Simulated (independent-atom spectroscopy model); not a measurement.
Data sheet for Ba₂YbSbO₆ from an independent-atom model

Density 7.544 g/cm³ (from a cell in the Crystallography Open Database); formula mass 666 g/mol; mass fractions Ba 41.3 %, Yb 26.0 %, Sb 18.3 %, O 14.4 %.

**Photoelectron survey.** Simulated survey. Each area is atoms × Dirac-Hartree-Slater cross section × dipole angular factor (unpolarised light) × TPP-2M mean free path, with flat transmission and tabulated elemental binding energies, so there are no chemical shifts. The TPP-2M gap parameter is set to 0, which shortens the paths if the solid is an insulator. Listed are full shells bound by more than 14 eV, with kinetic energy above 150 eV and area above 1 % of the strongest (a doublet is listed only if both partners pass the cuts on binding and kinetic energy, and then whole if its stronger partner passes 1 %); Auger lines and the 2s levels of N, O and F are left out, and shallow levels are bands in real solids.

Conditions: photon energy 1486.7 eV, 54.7° between source and analyser.

Peaks as binding energy (eV) (assignment, relative intensity): 14.8 (Ba 5p3/2, 2.7), 17.0 (Ba 5p1/2, 1.4), 24.1 (Yb 5p3/2, 2.0), 30.3 (Ba 5s, 1.4), 30.3 (Yb 5p1/2, 0.96), 32.1 (Sb 4d5/2, 6.2), 33.3 (Sb 4d3/2, 4.3), 52.0 (Yb 5s, 1.0), 89.9 (Ba 4d5/2, 22.6), 92.6 (Ba 4d3/2, 15.7), 95.6 (Sb 4p, 9.4), 153.2 (Sb 4s, 2.7), 178.6 (Ba 4p3/2, 17.0), 182.4 (Yb 4d5/2, 25.2), 191.2 (Yb 4d3/2, 17.4), 192.0 (Ba 4p1/2, 8.2), 253.5 (Ba 4s, 6.7), 339.7 (Yb 4p3/2, 13.2), 388.7 (Yb 4p1/2, 5.5), 480.5 (Yb 4s, 4.4), 528.2 (Sb 3d5/2, 39.6), 532.0 (O 1s, 43.0), 537.5 (Sb 3d3/2, 27.2), 766.4 (Sb 3p3/2, 19.8), 780.5 (Ba 3d5/2, 100.0), 795.7 (Ba 3d3/2, 68.1), 812.7 (Sb 3p1/2, 9.2), 940.0 (Sb 3s, 5.7), 1063.0 (Ba 3p3/2, 33.1), 1137.0 (Ba 3p1/2, 13.5), 1293.0 (Ba 3s, 6.9).

**X-ray optical constants.** Computed refractive index n = 1 − δ + iβ (Henke tables, independent atoms, no near-edge structure). The attenuation length counts photoabsorption alone, and no critical angle is given where β exceeds 0.3 δ.

| hν (eV) | δ | β | attenuation length (μm) | critical angle (°) |
| --- | --- | --- | --- | --- |
| 54.1 | 8.450e-02 | 7.781e-02 | 0.0234 | – |
| 211 | 1.261e-02 | 3.807e-03 | 0.123 | – |
| 1486.7 | 4.511e-04 | 1.583e-04 | 0.419 | – |
| 2984.3 | 1.377e-04 | 2.443e-05 | 1.35 | 0.951 |
| 4510.8 | 5.877e-05 | 7.901e-06 | 2.77 | 0.621 |
| 9251.7 | 1.492e-05 | 1.609e-06 | 6.63 | 0.313 |
| 17479.3 | 4.312e-06 | 1.862e-07 | 30.3 | 0.168 |

The total electron density is 1.92 per Å³.

**Electron mean free paths.** Computed with TPP-2M (inelastic) and free-atom Dirac partial waves (elastic, transport); the effective attenuation length for overlayers is L = λ(1 − 0.738 ω) with albedo ω = λ/(λ + λ_tr). The TPP-2M gap parameter is set to 0, which shortens the paths if the solid is an insulator. Both formulas are extrapolated above 2 keV.

TPP-2M valence count per formula unit: 53; free-electron plasmon energy 22.3 eV.

```csv
energy (eV),inelastic λ (nm),elastic (nm),transport (nm),albedo,attenuation length (nm)
200,0.624,0.375,1.33,0.319,0.477
205,0.632,0.379,1.36,0.318,0.484
500,1.09,0.589,2.56,0.298,0.849
1000,1.79,0.862,5.10,0.260,1.45
1440,2.36,1.06,7.81,0.232,1.96
2000,3.06,1.29,11.8,0.206,2.59
8000,9.51,3.09,81.9,0.104,8.78
10000,11.5,3.57,114,0.092,10.7
```

**Electron-excited X-ray lines.** Simulated for a thin foil from relativistic binary-encounter-Bethe cross sections with tabulated yields, Coster-Kronig feeding and branching; no absorption or detector response. Only a fixed set of main lines is modelled (Kα, Kβ; from Sc Lℓ, Lη, Lα, Lβ1-4,6,15, Lγ1-3; from Gd Mα and Mβ, which are rough), and Siegbahn partners within 80 eV are merged at their weighted mean. Lines under 0.5 % are left out.

Conditions: 80 keV beam, spectrum up to 20 keV.

| energy (keV) | assignment | relative intensity |
| --- | --- | --- |
| 0.525 | O Kα1,2 | 100.0 |
| 1.522 | Yb Mα1,2 | 51.4 |
| 1.570 | Yb Mβ | 13.3 |
| 3.188 | Sb Lℓ | 1.2 |
| 3.604 | Sb Lα1,2 | 30.6 |
| 3.844 | Sb Lβ1 | 13.3 |
| 3.915 | Sb Lβ3,4 | 5.1 |
| 3.954 | Ba Lℓ | 2.0 |
| 4.101 | Sb Lβ2,15 | 3.9 |
| 4.331 | Ba Lη | 0.63 |
| 4.349 | Sb Lγ1 | 1.7 |
| 4.465 | Ba Lα1,2 | 51.7 |
| 4.600 | Sb Lγ2,3 | 1.0 |
| 4.827 | Ba Lβ1 | 22.8 |
| 4.897 | Ba Lβ3,4 | 8.9 |
| 5.157 | Ba Lβ2,15 | 8.2 |
| 5.531 | Ba Lγ1 | 3.7 |
| 5.804 | Ba Lγ2,3 | 2.0 |
| 6.545 | Yb Lℓ | 1.1 |
| 7.411 | Yb Lα1,2 | 25.7 |
| 8.313 | Yb Lβ4 | 2.0 |
| 8.402 | Yb Lβ1 | 10.5 |
| 8.537 | Yb Lβ3 | 2.7 |
| 8.757 | Yb Lβ2,15 | 4.4 |
| 9.780 | Yb Lγ1 | 1.9 |
| 10.121 | Yb Lγ2,3 | 1.2 |
